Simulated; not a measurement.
Input:

HfO2:
```
CELL_PARAMETERS angstrom
      3.25201     0.00000     0.00000
     -1.62601     2.81633     0.00000
      0.00000     0.00000     5.63548
ATOMIC_POSITIONS crystal
  Hf 0.00000 0.00000 0.00000
  O  0.33333 0.66667 0.17211
  O  0.66667 0.33333 0.82789
```

This is the PBE-relaxed structure.

Question: All from the unnamed program at the PBE level (PAW), unless another level is named. Estimate the formation energy from the elements (no fitted shifts).

Answer: -3.22 eV/atom.

Question: Give the band gap.

Answer: 4.76 eV (indirect).

Question: What about the weight of the valence-edge state by species (Voronoi cells)?

Answer: O 97 %, Hf 3 %.

Question: Give the valence-band maximum.

Answer: on the K–Γ line, 54 % of the way from K.

Question: Give the weight of the conduction-edge state by species (Voronoi cells).

Answer: Hf 58 %, O 42 %.

Space group P-3m1 (CdI2 type). A made-up cell: these elements were put on the sites of a structure type; neither database checked (COD, Materials Project) lists it. It is not the phase usual at ambient conditions (space group No. 14, 29). The cell was relaxed with PBE under the symmetry of its start; whether a distortion lowers the energy is not shown. No spin polarisation was allowed. A crystal of weakly bound layers computed without a dispersion correction: the cell and the soft elastic constants depend strongly on that. The references are the lowest solids computed at this level, not always the standard phases (solids in place of the gases). Scalar-relativistic: spin–orbit coupling is off unless named, which matters more the heavier the elements.

Potentials: the later of the program's two PAW sets.
